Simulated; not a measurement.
Given:

TiPbO₃:
Space group P4mm (No. 99); a = b = 3.843 Å, c = 4.485 Å, α = β = γ = 90.00°

| atom | site | symmetry | x | y | z |
|---|---|---|---|---|---|
| Ti | 1b | 4mm | 0.5000 | 0.5000 | 0.5919 |
| Pb | 1a | 4mm | 0.0000 | 0.0000 | 0.1404 |
| O | 2c | 2mm. | 0.0000 | 0.5000 | 0.4889 |
| O | 1b | 4mm | 0.5000 | 0.5000 | 0.9801 |

This is the r²SCAN-relaxed structure.

Question: All from r²SCAN in a plane-wave PAW code, unless another level is named. Give the smallest direct gap on the standard path.

Answer: 3.16 eV.

Question: And the formation energy from the elements (no fitted shifts)?

Answer: -2.51 eV/atom.

Question: Next, the gap with spin–orbit coupling?

Answer: 2.14 eV.

Question: Give the band gap.

Answer: 2.16 eV (indirect).

Question: Give the conduction-band minimum.

Answer: at Z.

Its axis ratio c/a = 1.17 departs by over 6 % from that of the usual cell of this phase: another minimum, or an error of the functional. The r²SCAN relaxation kept the symmetry of its start; phonons on a q-mesh show no instability. The run is not spin-polarised. The references are the lowest solids computed at this level, not always the standard phases (solids in place of the gases). Scalar-relativistic: spin–orbit coupling is off unless named, which matters more the heavier the elements.

Potentials: the earlier of the program's two PAW sets.
